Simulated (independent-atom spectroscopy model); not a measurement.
# X-ray reflectivity of Sc / Si₃N₄ / Ti / La₂O₃ / Al₂O₃

Calculated: specular X-ray reflectivity by Parratt recursion with Névot-Croce roughness and Henke factors; no beam divergence or background; θ is the grazing angle of incidence, not 2θ. Photon energy 6930.3 eV; layers from the top.

```csv
layer,density (g/cm³),thickness (nm),roughness of its top (nm)
Sc,2.6,51,0.38
Si₃N₄,2.97,34.9,0.82
Ti,4.28,5.15,0.4
La₂O₃,5.85,20.5,0.54
Al₂O₃,3.95,substrate,0.3
```

```
θ (°)  log₁₀ R
 0.06    -0.02
 0.07    -0.02
 0.08    -0.03
 0.09    -0.03
  0.1    -0.03
 0.11    -0.04
 0.12    -0.04
 0.13    -0.05
 0.14    -0.05
 0.15    -0.06
 0.16    -0.06
 0.17    -0.07
 0.18    -0.08
 0.19    -0.09
  0.2    -0.10
 0.21    -0.11
 0.22    -0.13
 0.23    -0.15
 0.24    -0.18
 0.25    -0.23
 0.26    -0.32
 0.27    -0.51
 0.28    -0.57
 0.29    -0.66
  0.3    -1.38
 0.31    -0.77
 0.32    -1.63
 0.33    -0.83
 0.34    -0.89
 0.35    -2.42
 0.36    -1.21
 0.37    -1.09
 0.38    -1.90
 0.39    -1.73
  0.4    -1.26
 0.41    -1.40
 0.42    -2.01
 0.43    -2.46
 0.44    -1.89
 0.45    -1.71
 0.46    -1.85
 0.47    -2.30
 0.48    -2.17
 0.49    -1.85
  0.5    -1.91
 0.51    -2.44
 0.52    -2.85
 0.53    -2.25
 0.54    -2.16
 0.55    -2.32
 0.56    -2.38
 0.57    -2.32
 0.58    -2.44
 0.59    -2.71
  0.6    -2.68
 0.61    -2.56
 0.62    -2.69
 0.63    -2.86
 0.64    -2.64
 0.65    -2.48
```

The reflectivity stays below one half from 0.26° on. Away from its ends the grid shows 10 minima deeper than 0.02 in log₁₀ R, and log₁₀ R is -2.5 at 0.65°.
